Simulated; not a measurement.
Relaxed SiO$_{2}$ (space group Fd-3m):

```
SiO2
1.0
    0.00000     3.70063     3.70063
    3.70063     0.00000     3.70063
    3.70063     3.70063     0.00000
Si O
2 4
Cartesian
  5.55095   5.55095   5.55095
  3.70063   3.70063   3.70063
  2.77548   2.77548   4.62579
  2.77548   4.62579   2.77548
  4.62579   4.62579   4.62579
  4.62579   2.77548   2.77548
```

Scan: atom 5 (O, nearest neighbour Si at 1.602 Å; its periodic images, 5.2 Å or more away, move with it) is displaced along Cartesian z, direction (0.000, 0.000, 1.000) in Cartesian axes, by s. The other atoms stay.

Method: r2SCAN (plane waves to 500 eV, PAW, scalar-relativistic). k mesh 6×6×6 (Γ-centred), Fermi-Dirac smearing 0.05 eV. The energy includes the smearing's −TS. SiO2 was relaxed with its symmetry unable to fall. This is a high-temperature form of SiO2. The zero of ΔE is the undisplaced structure.

```json
[
 {"s (Å)": "-0.480", "ΔE (meV/cell)": "2688"},
 {"s (Å)": "-0.384", "ΔE (meV/cell)": "1775"},
 {"s (Å)": "-0.288", "ΔE (meV/cell)": "1019"},
 {"s (Å)": "-0.192", "ΔE (meV/cell)": "withheld"},
 {"s (Å)": "-0.096", "ΔE (meV/cell)": "116"},
 {"s (Å)": "0.000", "ΔE (meV/cell)": "0"},
 {"s (Å)": "0.096", "ΔE (meV/cell)": "116"},
 {"s (Å)": "0.192", "ΔE (meV/cell)": "withheld"},
 {"s (Å)": "0.288", "ΔE (meV/cell)": "1019"},
 {"s (Å)": "0.384", "ΔE (meV/cell)": "1775"},
 {"s (Å)": "0.480", "ΔE (meV/cell)": "2688"}
]
```

Problem. Fit an even polynomial form (powers 2, 4) to the given rows and predict ΔE at s = -0.192.

Solution. Least squares on the 9 given rows: ΔE = (12660)·s² + (-4312)·s⁴, in meV/cell with s in Å; root-mean-square residual 1.1 meV/cell. At -0.192 the fit gives 461 meV/cell; the calculation gives 459 meV/cell, so the interpolation is off by 2 (+0.4 %). The quadratic term alone would give 467 meV/cell.

(For displaced atoms, the force is minus the slope of the energy, and its curvature is a force constant, which sets phonon frequencies.)
